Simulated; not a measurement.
CsPbI3 (cubic perovskite, Pm-3m) at seven volumes, plane-wave PAW HSE06, scaled uniformly. One row is withheld.

| V (Å³/atom) | P (GPa) |
|---|---|
| 46.908 | 1.36 |
| 48.454 | 0.69 |
| 50.001 | 0.13 |
| 51.547 | -0.34 |
| 53.093 | -0.73 |
| 54.640 | -1.06 |
| 56.186 | ? |

Task: Fit the shown pressures and predict the withheld one.

Result: P = (3/2)B₀(x^(7/2) − x^(5/2))[1 + (3/4)(B′ − 4)(x − 1)] with x = (V₀/V)^(2/3). Least squares on the six rows gives V₀ = 50.402 Å³/atom, B₀ = 15.9 GPa, B′ = 4.80. At V = 56.186, x = 0.9301 and P = -1.33 GPa. The run itself gave -1.34 GPa.

This is a known high-temperature phase of the composition, computed here for static nuclei at zero temperature. All seven pressures come from a 3×3×3 k-mesh. The cell relaxed with HSE06 on a 4×4×4 mesh has 51.547 Å³/atom, where the table shows -0.34 GPa instead of about zero. The fitted V₀ and the absolute pressures are therefore not converged with numerical settings such as the mesh. Symmetry was held in the HSE06 relaxation; its stability against distortions is not shown here. Scalar-relativistic: spin–orbit coupling is off unless named, which matters more the heavier the elements.

Potentials: the later of the program's two PAW sets.
